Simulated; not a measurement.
An unnamed-code run. Input:

Unnamed-code input:
```yaml
crystal:
  lattice:
    - [0.0, 2.5767346662, 2.5767346662]
    - [2.5767346662, 0.0, 2.5767346662]
    - [2.5767346662, 2.5767346662, 0.0]
  atoms:
    - { symbol: Sr, position: [0.0, 0.0, 0.0] }
    - { symbol: O, position: [0.5, 0.5, 0.5] }
kpoints:
  mp_grid: { grid: [7, 7, 7] }
hamiltonian:
  xc: hse06
  pseudopotentials: { kind: paw }
magnetization: { noncollinear: true, spin_orbit: true }
scf:
  n_extra_bands: 12
  occupations: { method: gaussian, width: 0.02 }
output:
  eigenvalues: true
  eigenstates:
    e_range: [-9.0, 15.2]
    kpoints:
      - [0.0, 0.0, 0.0]  # VBM
      - [0.5, 0.0, 0.5]  # CBM
      - [0.0, 0.0, 0.0]  # GAMMA
      - [0.5, 0.0, 0.5]  # X
      - [0.5, 0.5, 0.5]  # L
      - [0.5, 0.25, 0.75]  # W
      - [0.375, 0.375, 0.75]  # K
      - [0.625, 0.25, 0.625]  # U
```

Output (shortened):

```
Pseudopotentials: kind: paw_fr
Pseudopotential: Sr, paw_fr, valence charge 10
Pseudopotential: O, paw_fr, valence charge 6
Functional definition: HSE06
non-collinear run that drives no moment, with spin-orbit …
Crystal: 2 atoms, lattice volume = 34.217 Å³
Basis set: ecut = 420 eV, 645 PW (Γ)
Bands: 28, of which v1, the nominal top of the filled ones, is band 16 counted from 1 (15 counted from 0)
Symmetry: 48 space group operations + 48 with time reversal
k-points: 20 of 343
Projection manifold: j_resolved (fully-relativistic pseudo-atomic orbitals)
PAW frozen core: Sr, regenerated for the run's functional, and the local potential with it
PAW frozen core: O, regenerated for the run's functional, and the local potential with it
Initial density: superposition of atomic densities (chi_scale 0.1, normalization cell, long waves kept (reshape's long-wave potential 0.00 eV rms))
Initial wavefunctions: pseudopotential atomic-orbital guess
Eigensolver: davidson
Functional: x = pbe(κ = 0.804, μ = 0.2195149727645171), c = pbe(β = 0.06672455060314922), warm-up for x = pbe(κ = 0.804, μ = 0.2195149727645171) + 0.25 (exact …
SCF iter   1: F=—  HF=-4115.604632 eV  |F-HF|=—  |Δ(HF+E_count)|=         —  Δρ=8.35e-2  dr2=2.03e0  dr2_m=0.00e0 (ungated)  ethr=1.00e-1  |M|=0.00e0 ∫|m|=0.00e0 μB  |m|>n=0.0e0 m-floor=0.0e0 τ_xc=0.0e0  β_m=0.30  ⟨swp⟩=6.4  Hψ=2234  notcnv=0
preconditioner: auto → none
SCF iter   2: F=—  HF=-4115.230917 eV  |F-HF|=—  |Δ(HF+E_count)|=   3.74e-1  Δρ=2.74e-2  dr2=3.44e-1  dr2_m=0.00e0 (ungated)  ethr=1.27e-2  |M|=0.00e0 ∫|m|=0.00e0 μB  |m|>n=0.0e0 m-floor=0.0e0 τ_xc=0.0e0  β_m=0.29  ⟨swp⟩=3.0  Hψ=1310  notcnv=0  defer=2
SCF iter   3: F=—  HF=-4115.204104 eV  |F-HF|=—  |Δ(HF+E_count)|=   2.68e-2  Δρ=1.79e-2  dr2=1.06e-1  dr2_m=0.00e0 (ungated)  ethr=2.15e-3  |M|=0.00e0 ∫|m|=0.00e0 μB  |m|>n=0.0e0 m-floor=0.0e0 τ_xc=0.0e0  β_m=0.49  ⟨swp⟩=2.1  Hψ=1126  notcnv=0
iter 4 solved again at ethr=2.24e-5 eV; its pass at ethr=6.62e-4 eV (dr2=3.58e-3 eV) is discarded
SCF iter   4: F=—  HF=-4115.232005 eV  |F-HF|=—  |Δ(HF+E_count)|=   2.79e-2  Δρ=4.31e-3  dr2=3.95e-3  dr2_m=0.00e0 (ungated)  ethr=2.24e-5  |M|=0.00e0 ∫|m|=0.00e0 μB  |m|>n=0.0e0 m-floor=0.0e0 τ_xc=0.0e0  β_m=0.61  ⟨swp⟩=3.5  Hψ=2672  notcnv=0  defer=8
SCF iter   5: F=-4115.235999 eV  HF=-4115.236054 eV  |F-HF|=5.52e-5  |Δ(HF+E_count)|=   4.05e-3  Δρ=7.22e-4  dr2=2.21e-4  dr2_m=0.00e0 (ungated)  ethr=2.24e-5  |M|=0.00e0 ∫|m|=0.00e0 μB  |m|>n=0.0e0 m-floor=0.0e0 τ_xc=0.0e0  ⟨swp⟩=3.4  Hψ=1264  notcnv=0  defer=4
SCF 1 stopped early in 5 iterations: F = -4115.235999 eV  dr2 = 2.21e-4
Crystal: 2 atoms, lattice volume = 34.217 Å³
Projection manifold: j_resolved (fully-relativistic pseudo-atomic orbitals)
Initial density: handed on by an earlier stage of this run
Initial wavefunctions: those handed on with the density
Functional: x = pbe(κ = 0.804, μ = 0.2195149727645171) + 0.25 (exact − pbe) at short range (hse, ω = 0.20786987370883472 Å⁻¹), c = pbe(β = 0.06672455060314922); HSE06 as pw.x's `hse` composes it (authors' and Libxc's form: `xc: wpbeh`)
Exchange kernel: α = 0.2500, screened, ω = 0.2079 Å⁻¹, Wigner–Seitz truncation, v(0) = 1046.8159 eV·Å³, q-mesh 7×7×7, nearest image of the exchange supercell L …
Frozen-core exchange: fock
SCF iter   1: F=—  HF=-4116.113076 eV  |F-HF|=—  |Δ(HF+E_count)|=         —  Δρ=8.43e-3  dr2=4.24e-2  dr2_m=0.00e0 (ungated)  ethr=1.38e-5  |M|=0.00e0 ∫|m|=0.00e0 μB  |m|>n=0.0e0 m-floor=0.0e0 τ_xc=0.0e0  β_m=0.30  ⟨swp⟩=5.2  Hψ=2274  notcnv=0
preconditioner: auto → none
SCF iter   2: F=—  HF=-4116.102687 eV  |F-HF|=—  |Δ(HF+E_count)|=   1.04e-2  Δρ=3.66e-3  dr2=4.66e-3  dr2_m=0.00e0 (ungated)  ethr=1.38e-5  |M|=0.00e0 ∫|m|=0.00e0 μB  |m|>n=0.0e0 m-floor=0.0e0 τ_xc=0.0e0  β_m=0.65  ⟨swp⟩=3.5  Hψ=1704  notcnv=0
SCF iter   3: F=—  HF=-4116.106902 eV  |F-HF|=—  |Δ(HF+E_count)|=   4.22e-3  Δρ=2.96e-3  dr2=3.34e-3  dr2_m=0.00e0 (ungated)  ethr=1.38e-5  |M|=0.00e0 ∫|m|=0.00e0 μB  |m|>n=0.0e0 m-floor=0.0e0 τ_xc=0.0e0  β_m=0.65  ⟨swp⟩=3.7  Hψ=1634  notcnv=0
SCF iter   4: F=—  HF=-4116.106101 eV  |F-HF|=—  |Δ(HF+E_count)|=   8.01e-4  Δρ=3.44e-4  dr2=5.11e-5  dr2_m=0.00e0 (ungated)  ethr=1.38e-5  |M|=0.00e0 ∫|m|=0.00e0 μB  |m|>n=0.0e0 m-floor=0.0e0 τ_xc=0.0e0  β_m=0.74  ⟨swp⟩=3.0  Hψ=1164  notcnv=0
SCF iter   5: F=—  HF=-4116.106178 eV  |F-HF|=—  |Δ(HF+E_count)|=   7.79e-5  Δρ=3.85e-4  dr2=4.61e-5  dr2_m=0.00e0 (ungated)  ethr=2.26e-7  |M|=0.00e0 ∫|m|=0.00e0 μB  |m|>n=0.0e0 m-floor=0.0e0 τ_xc=0.0e0  β_m=0.74  ⟨swp⟩=3.0  Hψ=1020  notcnv=0
SCF iter   6: F=—  HF=-4116.106168 eV  |F-HF|=—  |Δ(HF+E_count)|=   1.08e-5  Δρ=9.44e-5  dr2=5.21e-6  dr2_m=0.00e0 (ungated)  ethr=2.26e-7  |M|=0.00e0 ∫|m|=0.00e0 μB  |m|>n=0.0e0 m-floor=0.0e0 τ_xc=0.0e0  β_m=0.64  ⟨swp⟩=2.8  Hψ=938  notcnv=0
SCF iter   7: F=-4116.106167 eV  HF=-4116.106167 eV  |F-HF|=6.64e-9  |Δ(HF+E_count)|=   7.73e-7  Δρ=4.97e-6  dr2=1.63e-6  dr2_m=0.00e0 (ungated)  ethr=2.24e-8  |M|=0.00e0 ∫|m|=0.00e0 μB  |m|>n=0.0e0 m-floor=0.0e0 τ_xc=0.0e0  ⟨swp⟩=3.0  Hψ=1036  notcnv=0
SCF 2 stopped early in 7 iterations: F = -4116.106167 eV  dr2 = 1.63e-6
hybrid outer 1: dexx = +5.142e-3 eV, tail = 7.05e-6 eV
Crystal: 2 atoms, lattice volume = 34.217 Å³
Projection manifold: j_resolved (fully-relativistic pseudo-atomic orbitals)
Exchange kernel: α = 0.2500, screened, ω = 0.2079 Å⁻¹, Wigner–Seitz truncation, v(0) = 1046.8159 eV·Å³, q-mesh 7×7×7, nearest image of the exchange supercell L …
Frozen-core exchange: fock
SCF iter   1: F=—  HF=-4116.106208 eV  |F-HF|=—  |Δ(HF+E_count)|=         —  Δρ=3.34e-5  dr2=1.16e-7  dr2_m=0.00e0 (ungated)  ethr=2.20e-7  |M|=0.00e0 ∫|m|=0.00e0 μB  |m|>n=0.0e0 m-floor=0.0e0 τ_xc=0.0e0  β_m=0.30  ⟨swp⟩=4.4  Hψ=1522  notcnv=0
preconditioner: auto → none
SCF iter   2: F=-4116.106208 eV  HF=-4116.106208 eV  |F-HF|=1.25e-8  |Δ(HF+E_count)|=   2.21e-8  Δρ=2.32e-5  dr2=6.12e-8  dr2_m=0.00e0 (ungated)  ethr=6.38e-10  |M|=0.00e0 ∫|m|=0.00e0 μB  |m|>n=0.0e0 m-floor=0.0e0 τ_xc=0.0e0  ⟨swp⟩=3.3  Hψ=1148  notcnv=0
SCF 3 converged in 2 iterations: F = -4116.106208 eV  dr2 = 6.12e-8
hybrid outer 2: dexx = +8.013e-8 eV, tail = 1.56e-7 eV, Δε = 1.20e-3 eV (about 1.94e-4 eV left of the loop's levels)
NSCF: frozen V_eff on 8 k-points
hybrid SCF converged: 2 outer / 9 inner (+5 warm-up), last move |dexx| = 8.01e-8 eV, tail = 1.56e-7 eV
Stability not checked (fock_operator)
Magnetization: |M| = 0.0000 μB,  M = (+0.0000, +0.0000, +0.0000) μB
Absolute magnetization: 0.0000 μB (∫|m|)
  site 0: m = (+0.0000, +0.0000, +0.0000) μB, |m| = 0.0000 μB  (R = 1.06 Å)
  site 1: m = (+0.0000, +0.0000, +0.0000) μB, |m| = 0.0000 μB  (R = 1.06 Å)
Free energy (F): -4116.106208 eV
Frozen-core exchange: fock
Harris-Foulkes:  -4116.106208 eV  (|F-HF|=1.25e-8)
Internal energy: -4116.106208 eV  (E = F + TS)
E sigma→0 (E₀):  -4116.106208 eV
Fermi energy:    9.255989 eV
--- Per-component energies (eV) ---
  E_band       = -87.044707
  E_kinetic    = 423.877164
  E_local      = -866.767630  (includes V_loc(G=0)·N_el)
  E_nonlocal   = 248.545518
  E_hartree    = 235.768299
  E_xc         = -199.353750
  E_vxc        = -206.373950  (∫ρ·V_xc dr)
  E_exx        = -42.940911  (= α·E_x^exact, valence–valence)
  E_paw        = -2861.010372  (= ΣΔE_a)
  E_vpaw       = -71.985857  (= ΣTr[D̂ρ^β])
  E_aug_tail   = 0.002380  (compensation charges beyond the density's cutoff)
  E_ewald      = -1053.832301
  E_core_change = -0.394605  (= ΣΔE_core)
  E_smearing   =  0.000000  (= −TS)
  E_closure    = 0.000000  (closes the sum)
  Σ components = -4116.106208   (vs F -4116.106208, Δ=-9.09e-13)
  [band-id]    e_kinetic+e_local+e_nonlocal+2·e_hartree+e_vxc+2·e_exx+e_vpaw+e_augmentation_tail = -87.047599   (vs E_band -87.044707, Δ=-2.89e-3)
--- Band table (eV; the first three rows and the last of 20) ---
  k-point 0: bands = ["-27.4164", "-27.4164", "-9.7292", "-9.7292", "-8.6071", "-8.6071", "-7.4046", "-7.4046", "-7.4046", "-7.4046", "6.7462", "6.7462", "6.8219", "6.8219", "6.8219", "6.8219", "12.2386", "12.2386", "14.6973", "14.6973", "14.6973", "14.6973", "14.7279", "14.7279", "16.9530", "16.9530", "16.9530", "16.9530"]
  k-point 1: bands = ["-27.3894", "-27.3894", "-10.0756", "-10.0756", "-8.4897", "-8.4897", "-7.4194", "-7.4194", "-7.2511", "-7.2511", "6.2418", "6.2418", "6.5278", "6.5278", "6.5685", "6.5685", "13.1311", "13.1311", "14.4894", "14.4894", "15.1092", "15.1092", "15.1302", "15.1302", "17.4986", "17.4986", "17.5079", "17.5079"]
  k-point 2: bands = ["-27.3278", "-27.3278", "-10.6404", "-10.6404", "-8.4030", "-8.4030", "-7.4522", "-7.4522", "-6.9432", "-6.9432", "5.2851", "5.2851", "6.0298", "6.0298", "6.0600", "6.0600", "14.4986", "14.4986", "14.9994", "14.9994", "16.1944", "16.1944", "16.2202", "16.2202", "18.8191", "18.8191", "18.8492", "18.8492"]
  k-point 19: bands = ["-27.2301", "-27.2301", "-10.3632", "-10.3632", "-8.9214", "-8.9214", "-8.0488", "-8.0488", "-7.2446", "-7.2446", "5.5989", "5.5989", "6.2294", "6.2294", "6.3390", "6.3390", "13.9713", "13.9713", "15.1570", "15.1570", "17.3512", "17.3512", "19.3634", "19.3634", "20.0905", "20.0905", "21.3487", "21.3487"]
  band table: 28 of 28 bands, residual norms ≤ 1.0e-3 eV
```

Cost: roughly 5 core-minutes on shared cores.

The points marked VBM and CBM come from a semilocal run.

Space group Fm-3m (rock salt). The HSE06 relaxation kept the symmetry of its start.

Potentials: the later of the program's two PAW sets.

The unnamed code is a plane-wave DFT program.
